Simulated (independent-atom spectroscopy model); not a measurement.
# X-ray reflectivity of CoSi₂ / Si

Model calculation of the specular X-ray reflectivity by Parratt recursion with Névot-Croce roughness and Henke factors; no beam divergence or background; θ is the grazing angle of incidence, not 2θ. Photon energy 8047.8 eV; layers from the top.

```
layer  density (g/cm³)  thickness (nm)  roughness of its top (nm)
CoSi₂             4.32            22.1                       0.69
   Si             2.33       substrate                       0.82
```

| θ (°) | log₁₀ R |
| --- | --- |
| 0.09 | -0.02 |
| 0.13 | -0.04 |
| 0.17 | -0.05 |
| 0.21 | -0.07 |
| 0.25 | -0.13 |
| 0.29 | -0.30 |
| 0.33 | -0.95 |
| 0.37 | -1.45 |
| 0.41 | -1.34 |
| 0.45 | -1.71 |
| 0.49 | -2.37 |
| 0.53 | -2.23 |
| 0.57 | -2.12 |
| 0.61 | -2.37 |
| 0.65 | -2.92 |
| 0.69 | -3.01 |
| 0.73 | -2.77 |
| 0.77 | -2.82 |
| 0.81 | -3.18 |
| 0.85 | -3.65 |
| 0.89 | -3.46 |
| 0.93 | -3.31 |
| 0.97 | -3.44 |
| 1.01 | -3.85 |
| 1.05 | -4.16 |
| 1.09 | -3.92 |
| 1.13 | -3.83 |
| 1.17 | -4.01 |
| 1.21 | -4.42 |
| 1.25 | -4.60 |
| 1.29 | -4.38 |
| 1.33 | -4.34 |
| 1.37 | -4.55 |
| 1.41 | -4.94 |
| 1.45 | -5.03 |
| 1.49 | -4.85 |
| 1.53 | -4.85 |
| 1.57 | -5.07 |
| 1.61 | -5.42 |
| 1.65 | -5.48 |
| 1.69 | -5.33 |
| 1.73 | -5.36 |
| 1.77 | -5.59 |
| 1.81 | -5.91 |
| 1.85 | -5.94 |
| 1.89 | -5.83 |
| 1.93 | -5.88 |
| 1.97 | -6.11 |
| 2.01 | -6.39 |
| 2.05 | -6.42 |

The reflectivity stays below one half from 0.33° on. Away from its ends the grid shows 9 minima deeper than 0.02 in log₁₀ R, and log₁₀ R is -6.4 at 2.05°.
